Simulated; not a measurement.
BaMg2Sb2:
```
CELL_PARAMETERS angstrom
      4.81297     0.00000     0.00000
     -2.40648     4.16815     0.00000
      0.00000     0.00000     8.19052
ATOMIC_POSITIONS crystal
  Ba 0.00000 0.00000 0.00000
  Mg 0.66667 0.33333 0.37623
  Mg 0.33333 0.66667 0.62377
  Sb 0.66667 0.33333 0.73271
  Sb 0.33333 0.66667 0.26729
```

Relaxed with PBE. Special points in fractions of this cell's reciprocal vectors: Γ (0.000, 0.000, 0.000); M (0.500, 0.000, 0.000); K (0.333, 0.333, 0.000); A (0.000, 0.000, 0.500); L (0.500, 0.000, 0.500); H (0.333, 0.333, 0.500).

Problem. List the band energies nearest the valence-band maximum at these points for DFT-PBE with PAW potentials.

Solution. In eV from the valence-band maximum; about four levels below and three above (degenerate sets whole), none deeper than 8.9 eV; points with the same levels are listed once.

```csv
k,below,above
Γ,-0.92 -0.92 -0.06 0.00 0.00,1.48 1.49 2.16
M,-1.52 -1.47 -1.27 -0.98,0.90 2.69 2.97
K,-2.65 -1.27 -1.27 -1.21,2.66 3.04 3.04
A,-0.59 -0.59 -0.50 -0.50,1.42 2.29 2.51 2.51
L,-1.72 -1.56 -0.59 -0.53,1.13 1.75 2.53
H,-2.22 -1.88 -1.24 -1.24,2.09 2.09 3.61
```

Space group P-3m1. The workflow started from a Materials Project entry (that database holds measured and hypothetical structures alike); the Crystallography Open Database files this formula in space group No. 164, but the cells were not matched. Its standing as an ambient phase is unchecked. The cell was relaxed with PBE under the symmetry of its start; its stability against distortions is not shown here. Scalar-relativistic: spin–orbit coupling is off unless named, which matters more the heavier the elements.

Potentials: the later of the program's two PAW sets.
